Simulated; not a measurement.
Data:

FeS$_{2}$:
```yaml
crystal:
  lattice:
    - [4.43087, 0.00000, 0.00000]
    - [0.00000, 5.40053, 0.00000]
    - [0.00000, 0.00000, 3.37926]
  atoms:
    - { symbol: Fe, position: [0.00000, 0.00000, 0.00000] }
    - { symbol: Fe, position: [0.50000, 0.50000, 0.50000] }
    - { symbol: S, position: [0.20095, 0.37783, 0.00000] }
    - { symbol: S, position: [0.70095, 0.12217, 0.50000] }
    - { symbol: S, position: [0.29905, 0.87783, 0.50000] }
    - { symbol: S, position: [0.79905, 0.62217, 0.00000] }
```

This is the r²SCAN-relaxed structure. x, y and z are the axes in which the lattice vectors are written.

### Question
All from DFT-r²SCAN with PAW potentials, unless another level is named. Give the hole effective mass.

### Answer
0.41, 1.4, 1.7 mₑ (principal values).

### Question
Next, the weight of the conduction-edge state by species (Voronoi cells)?

### Answer
Fe 83 %, S 17 %.

### Question
Predict the valence-band maximum.

### Answer
on the Γ–X line, 83 % of the way from Γ (k = 0.417, 0.000, 0.000).

Space group Pnnm. The cell was relaxed with r²SCAN under the symmetry of its start; of distortions, only those at the zone centre were tested. The workflow began spin-polarised and lost its moments.

Potentials: the later of the program's two PAW sets.

Edges and masses are those of Kohn–Sham bands, whose gap is no quasiparticle gap.
